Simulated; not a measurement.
hypothetical CrGe (rock salt)

```xyz
2
Lattice="0.0000 2.4666 2.4666 2.4666 0.0000 2.4666 2.4666 2.4666 0.0000" Properties=species:S:1:pos:R:3 pbc="T T T"
Ge     0.0000     0.0000     0.0000
Cr     2.4666     2.4666     2.4666
```

The slice is a {100} plane (indices of the conventional cell) through the point (0.500, 0.500, 0.500) (fractional), spanned by u = [100] and v = [0 1 -1] in vectors of this cell: u (3.49 Å) and v (3.49 Å, at 90° to u). It covers one period; positions are fractions (u, v).

Method: PBEsol (plane waves to 420 eV, PAW, scalar-relativistic). k mesh 16×16×16. These are valence fields of a PAW run, semicore shells included where kept as valence: close to a nucleus they are smooth pseudo fields. CrGe was placed on the rocksalt prototype; in this space group it isn't among the measured cells at hand, so it is a hypothetical phase, unless it forms under other conditions. CrGe was relaxed with its symmetry unable to fall. Relaxed CrGe ends ferromagnetic. The magnetic order is the one the run started from; other orders were not tried.

Question: What is the ELF at the midpoint of the shortest Ge–Cr line in this plane (2.47 Å)?

Answer: 0.42.

Question: What is the valence density on the shortest Ge–Cr line in this plane (2.47 Å), at its midpoint?

Answer: 0.38 e/Å³.

Question: Sketch the valence electron density on this plane as a map.

Answer: 
```
|8877643210000000000012346778|
|7776543210000000000012345677|
|7766542110000000000011245667|
|6655432111000000000111234556|
|5444321111111111111111123444|
|3332211111111111111111112233|
|2221111111112222211111111122|
|1111111111222222222111111111|
|0000111112233343332211111000|
|0000011122344555443221110000|
|0000011123456777654321110000|
|0000011223467888764322110000|
|0000011223578999875322110000|
|0000011224578999875422110000|
|0000011223578999875322110000|
|0000011223467888764322110000|
|0000011123456777654321110000|
|0000011122344555443221110000|
|0000111112233343332211111000|
|1111111111222222222111111111|
|2221111111112222211111111122|
|3332211111111111111111112233|
|5444321111111111111111123444|
|6655432111000000000111234556|
|7766542110000000000011245667|
|7776543210000000000012345677|
|8877643210000000000012346778|
|8877653210000000000012356778|
```
Scale: ten equal steps from -0.77 (start of '0') to 1.75 (end of '9'), in the order '0123456789'. Values: log₁₀ of the valence density in e/Å³. The map has 28 points along u (one character each, u = 0 at the left) and 28 along v (v = 0 in the bottom row). The scale is logarithmic, as a density can span decades between atoms and voids.
